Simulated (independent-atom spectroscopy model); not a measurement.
Model calculation of the refractive index n = 1 − δ + i β from Henke atomic scattering factors, independent atoms; the tables cover 30 eV to 30 keV.

The intended calculation: VCoO₃, density 5.001 g/cm³, photon energy 2984.3 eV.

Q: The run returned δ = 1.090e-01 and β = 6.857e-03. What was wrong with the input?

A: The density was typed in kg/m³, 1000 times too large, and δ and β scale with it. The sound input gives δ = 1.090e-04 and β = 6.857e-06. The typed input was:

```yaml
formula: VCoO3
density: 5001   # g/cm3
photon_energy: 2984.3   # eV
```
